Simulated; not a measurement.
**Vacancy hop by nudged elastic band: CsAuSe**

The command:

```bash
dft run input.yaml --threads 4 --pin off --max-ram 8192MiB --backend cpu --events-out ev --progress --plain --runs-dir out
```

input.yaml:

```yaml
crystal:
  lattice:
    - [7.09434, 8.539942, 0.0]
    - [7.09434, -8.539942, 0.0]
    - [0.0, 0.0, -6.794328]
  atoms:
    - { symbol: Cs, position: [0.18826602, 0.31466162, 0.75256335] }
    - { symbol: Cs, position: [0.31416501, 0.18557173, 0.25416776] }
    - { symbol: Au, position: [0.00116804, -0.00165917, 0.00258464] }
    - { symbol: Se, position: [0.39957897, 0.09629148, 0.7502656] }
    - { symbol: Se, position: [0.09891865, 0.40533371, 0.24763694] }
    - { symbol: Cs, position: [0.18645992, 0.81377947, 0.74564489] }
    - { symbol: Cs, position: [0.31829448, 0.68652467, 0.24939985] }
    - { symbol: Au, position: [-0.00172709, 0.49790749, -0.0009305] }
    - { symbol: Au, position: [-0.00055408, 0.49866398, 0.49784235] }
    - { symbol: Se, position: [0.4019296, 0.60169021, 0.75286415] }
    - { symbol: Se, position: [0.09795951, 0.90005118, 0.24536792] }
    - { symbol: Cs, position: [0.68618719, 0.31198715, 0.75205832] }
    - { symbol: Cs, position: [0.81602783, 0.18678757, 0.25024365] }
    - { symbol: Au, position: [0.50144827, 0.00052264, 0.00052884] }
    - { symbol: Au, position: [0.49973682, 0.00160565, 0.49823173] }
    - { symbol: Se, position: [0.89947638, 0.09948851, 0.75267195] }
    - { symbol: Se, position: [0.59858008, 0.40314619, 0.24650036] }
    - { symbol: Cs, position: [0.68510642, 0.81580009, 0.75175254] }
    - { symbol: Cs, position: [0.81485516, 0.68399142, 0.24952608] }
    - { symbol: Au, position: [0.50224957, 0.50277295, 0.00182098] }
    - { symbol: Au, position: [0.50082062, 0.50087678, 0.50179239] }
    - { symbol: Se, position: [0.90095962, 0.59632349, 0.75225913] }
    - { symbol: Se, position: [0.59576524, 0.90424116, 0.24815472] }
kpoints:
  mp_grid: { grid: [2, 2, 2] }
magnetization:
  spin_polarized: false
scf:
  occupations: { method: cold, width: 0.15 }
hamiltonian:
  pseudopotentials: { kind: paw }
  xc: pbe
basis:
  ecutwfc: 420
neb:
  images: 5
  relax_end_points: true
  climbing: true
  f_tol: 0.1
  max_iterations: 40
  order_check: false
  final_atoms:
    - { symbol: Cs, position: [0.18826602, 0.31466162, 0.75256335] }
    - { symbol: Cs, position: [0.31416501, 0.18557173, 0.25416776] }
    - { symbol: Au, position: [-0.00032093, -0.0018795, 0.49989008] }
    - { symbol: Se, position: [0.39957897, 0.09629148, 0.7502656] }
    - { symbol: Se, position: [0.09891865, 0.40533371, 0.24763694] }
    - { symbol: Cs, position: [0.18645992, 0.81377947, 0.74564489] }
    - { symbol: Cs, position: [0.31829448, 0.68652467, 0.24939985] }
    - { symbol: Au, position: [-0.00172709, 0.49790749, -0.0009305] }
    - { symbol: Au, position: [-0.00055408, 0.49866398, 0.49784235] }
    - { symbol: Se, position: [0.4019296, 0.60169021, 0.75286415] }
    - { symbol: Se, position: [0.09795951, 0.90005118, 0.24536792] }
    - { symbol: Cs, position: [0.68618719, 0.31198715, 0.75205832] }
    - { symbol: Cs, position: [0.81602783, 0.18678757, 0.25024365] }
    - { symbol: Au, position: [0.50144827, 0.00052264, 0.00052884] }
    - { symbol: Au, position: [0.49973682, 0.00160565, 0.49823173] }
    - { symbol: Se, position: [0.89947638, 0.09948851, 0.75267195] }
    - { symbol: Se, position: [0.59858008, 0.40314619, 0.24650036] }
    - { symbol: Cs, position: [0.68510642, 0.81580009, 0.75175254] }
    - { symbol: Cs, position: [0.81485516, 0.68399142, 0.24952608] }
    - { symbol: Au, position: [0.50224957, 0.50277295, 0.00182098] }
    - { symbol: Au, position: [0.50082062, 0.50087678, 0.50179239] }
    - { symbol: Se, position: [0.90095962, 0.59632349, 0.75225913] }
    - { symbol: Se, position: [0.59576524, 0.90424116, 0.24815472] }
```

Origin of the cell: a database entry, scaled a little.

The cell is 2×2×1 cells of CsAuSe with one Au taken out; atom 3 (Au) hops into the empty site, 3.38 Å away before the end points are relaxed. All atoms were shaken by about 0.02 Å first.

Output (shortened):

```
Warning: neb: disabling space-group detection — the band's intermediate images generally break the endpoint symmetry, so no spatial operation reduces the k-mesh or symmetrises the density, ex […]
Pseudopotentials: kind: paw
Pseudopotential: Cs, paw, valence charge 9, recommended cutoff 420 eV (normal), Cs.paw
Pseudopotential: Au, paw, valence charge 19, recommended cutoff 420 eV (normal), Au.paw
Pseudopotential: Se, paw, valence charge 16, recommended cutoff 420 eV (normal), Se.paw
Functional definition: PBE
  exchange = pbe_x(kappa = kappa, mu = beta*pi^2/3)
  correlation = pbe_c(beta = beta)
parallel-image band execution: 2 concurrent image workers
NEB image 0
Crystal: 23 atoms, lattice volume = 823.272 Å³
Basis set: ecut = 420 eV, 16125 PW (Γ), exchange–correlation on 150×150×96 points (8 copies of the dense FFT grid, shifted against one another)
[… 9 lines left out …]
Initial density: superposition of atomic densities (neutral atoms: chi_scale 0, normalization atom), corrected by the library's trained network
Functional: x = pbe(κ = 0.804, μ = 0.219515), c = pbe(β = 0.066725)
SCF iter   1: F=—  HF=-181180.917278 eV  Δρ=1.85e-3  dr2=9.64e-2
SCF iter   2: F=—  HF=-181180.923345 eV  S|Δr|=    0.00e0  Δρ=1.53e-3  dr2=2.77e-2
SCF iter   3: F=—  HF=-181180.918942 eV  S|Δr|=    0.00e0  Δρ=8.04e-4  dr2=1.03e-2
[… 6 lines left out …]
SCF iter  10: F=—  HF=-181180.916363 eV  S|Δr|=    0.00e0  Δρ=9.55e-6  dr2=1.25e-6
SCF iter  11: F=—  HF=-181180.916363 eV  S|Δr|=    0.00e0  Δρ=4.22e-6  dr2=1.72e-7
SCF iter  12: F=-181180.916363 eV  HF=-181180.916363 eV  S|Δr|=    0.00e0  Δρ=1.78e-6  dr2=4.03e-8
NEB iter   1: max|band force component| = 6.261e2 eV/Å  barrier→ = 140.9942 eV  barrier← = 140.9941 eV  Δτ_max = 0.2000 Å  (128 SCF iters)
NEB iter   2: max|band force component| = 1.149e2 eV/Å  barrier→ = 28.5113 eV  barrier← = 28.5111 eV  Δτ_max = 0.2000 Å  (87 SCF iters)
NEB iter   3: max|band force component| = 8.004e1 eV/Å  barrier→ = 19.9512 eV  barrier← = 19.9510 eV  Δτ_max = 0.2000 Å  (75 SCF iters)
NEB iter   4: max|band force component| = 4.078e1 eV/Å  barrier→ = 10.6348 eV  barrier← = 10.6347 eV  Δτ_max = 0.2000 Å  (84 SCF iters)
NEB iter   5: max|band force component| = 2.080e1 eV/Å  barrier→ = 5.8152 eV  barrier← = 5.8151 eV  Δτ_max = 0.2000 Å  (76 SCF iters)
NEB iter   6: max|band force component| = 9.561e0 eV/Å  barrier→ = 3.4526 eV  barrier← = 3.4525 eV  Δτ_max = 0.2000 Å  (77 SCF iters)
NEB iter   7: max|band force component| = 4.350e0 eV/Å  barrier→ = 2.4707 eV  barrier← = 2.4706 eV  Δτ_max = 0.2000 Å  (82 SCF iters)
NEB iter   8: max|band force component| = 1.669e0 eV/Å  barrier→ = 2.2564 eV  barrier← = 2.2563 eV  Δτ_max = 0.2000 Å  (79 SCF iters)
NEB iter   9: max|band force component| = 7.862e-1 eV/Å  barrier→ = 1.7599 eV  barrier← = 1.7598 eV  Δτ_max = 0.1946 Å  (82 SCF iters)
NEB iter  10: max|band force component| = 3.579e-1 eV/Å  barrier→ = 1.5656 eV  barrier← = 1.5655 eV  CI = image 3  Δτ_max = 0.1982 Å  (76 SCF iters)
NEB iter  11: max|band force component| = 3.572e-1 eV/Å  barrier→ = 1.4554 eV  barrier← = 1.4553 eV  CI = image 3  Δτ_max = 0.1983 Å  (71 SCF iters)
NEB iter  12: max|band force component| = 2.664e-1 eV/Å  barrier→ = 1.3813 eV  barrier← = 1.3812 eV  CI = image 3  Δτ_max = 0.1002 Å  (71 SCF iters)
NEB iter  13: max|band force component| = 8.709e-2 eV/Å  barrier→ = 1.3421 eV  barrier← = 1.3419 eV  CI = image 3  Δτ_max = 0.1884 Å  (63 SCF iters)
NEB iter  14: max|band force component| = 5.900e-1 eV/Å  barrier→ = 1.3079 eV  barrier← = 1.3078 eV  CI = image 3  Δτ_max = 0.0956 Å  (16 SCF iters)
NEB iter  15: max|band force component| = 4.363e-1 eV/Å  barrier→ = 1.2837 eV  barrier← = 1.2836 eV  CI = image 3  Δτ_max = 0.1889 Å  (70 SCF iters)
NEB iter  16: max|band force component| = 1.893e-1 eV/Å  barrier→ = 1.2626 eV  barrier← = 1.2624 eV  CI = image 3  Δτ_max = 0.1895 Å  (74 SCF iters)
NEB iter  17: max|band force component| = 4.176e-1 eV/Å  barrier→ = 1.2545 eV  barrier← = 1.2544 eV  CI = image 3  Δτ_max = 0.0955 Å  (80 SCF iters)
NEB iter  18: max|band force component| = 1.158e-1 eV/Å  barrier→ = 1.2503 eV  barrier← = 1.2502 eV  CI = image 3  Δτ_max = 0.0298 Å  (69 SCF iters)
NEB iter  19: max|band force component| = 3.242e-2 eV/Å  barrier→ = 1.2494 eV  barrier← = 1.2493 eV  CI = image 3  Δτ_max = 0.0000 Å  (57 SCF iters)
--- NEB band (7 images, 19 band iterations, 1417 SCF iterations, 299 more in tests of the images' electronic states and relaxations of end points) ---
  forward barrier  = 1.249385 eV
  backward barrier = 1.249254 eV
  lagrangian_above_aufbau_ev (what the smearing adds, to first order; not taken off the barriers): saddle image +0.022232 eV, end points +0.016321 and +0.016587 eV
  climbing image's point = of an order that was not read
  energies are F+E_penalty+E_count in eV, relative to image 0
  image     s (Å)  Δ vs image 0  max|band force component| (eV/Å)
      0    0.0000      0.000000                                 —
      1    1.4210      0.225842                          6.707e-3
      2    2.8421      0.856152                          3.242e-2
  *   3    4.2632      1.249385                          1.411e-2
      4    5.7088      0.881288                          2.039e-2
      5    7.1547      0.244442                          8.853e-3
      6    8.6008      0.000131                                 —
```

The converged band:

```csv
image,path over all atoms (Å),ΔF (eV),Au x,y,z (Å)
0,0.00,0.000,0.00,0.00,0.00
1,1.42,0.226,-0.31,-0.20,-0.36
2,2.84,0.856,-1.12,-0.62,-0.95
3,4.26,1.249,-1.70,-0.65,-1.68
4,5.71,0.881,-1.16,-0.63,-2.39
5,7.15,0.244,-0.33,-0.21,-3.03
6,8.60,0.000,0.00,0.00,-3.40
```

Highest image (3), forces in eV/Å:

```xyz
23
Lattice="7.094 8.540 0.000 7.094 -8.540 0.000 0.000 0.000 -6.794" Properties=species:S:1:pos:R:3:forces:R:3 pbc="T T T" image=3
Cs    3.901   -0.985   -5.095    0.002   -0.001   -0.002
Cs    3.045    1.113   -1.692   -0.002    0.000    0.006
Au   -1.697   -0.653   -1.680    0.001    0.006    0.019
Se    3.542    2.662   -5.076   -0.001    0.001   -0.004
Se    4.085   -2.344   -1.697   -0.001    0.000   -0.002
Cs    7.061   -6.577   -5.096   -0.001    0.002    0.003
Cs    7.336   -3.493   -1.708    0.001   -0.001    0.002
Au    3.829   -4.078    0.011   -0.001    0.003    0.004
Au    3.833   -4.077   -3.407    0.000    0.001   -0.003
Se    7.595   -1.643   -5.106    0.003    0.000   -0.001
Se    6.673   -7.160   -1.696   -0.006    0.010   -0.010
Cs    7.089    3.312   -5.118    0.000    0.000    0.001
Cs    7.677    5.569   -1.733   -0.001    0.001    0.006
Au    3.679    4.403    0.025    0.003    0.000   -0.004
Au    3.689    4.406   -3.385    0.003   -0.005    0.001
Se    7.510    6.850   -5.128    0.003   -0.006   -0.008
Se    6.498    1.698   -1.710   -0.003   -0.004    0.000
Cs   11.155   -0.931   -5.077    0.000    0.001   -0.005
Cs    9.992    1.551   -1.698    0.003   -0.006    0.001
Au    7.058    0.006   -0.025    0.000   -0.002   -0.003
Au    7.062    0.008   -3.394   -0.001   -0.002    0.004
Se   10.645    2.725   -5.094    0.000    0.003   -0.002
Se   10.707   -2.374   -1.679   -0.001   -0.002   -0.005
```

Barrier of this path: 1.25 eV forwards, 1.25 eV backwards, after 19 band iterations.

Caveats: no moments, though an odd count or open d shells may carry them; no spin-orbit coupling, though heavy elements are present; the k mesh is coarse if the cell is a metal; a small cell with a neutral vacancy and no spin, whose shape can make like sites unlike; the cell is held at a rescaled volume, and strain moves barriers; the hop was drawn among near neighbours and need not be the easiest path; few images and a loose tolerance, and neither the top nor the ends were tested for their order; another atom moves far along the path.

It ran for 36 min on 4 threads of AMD EPYC 9R45 96-Core Processor (Zen 5), with other jobs on the host, peak memory 6.4 GiB, from the program's own first density.
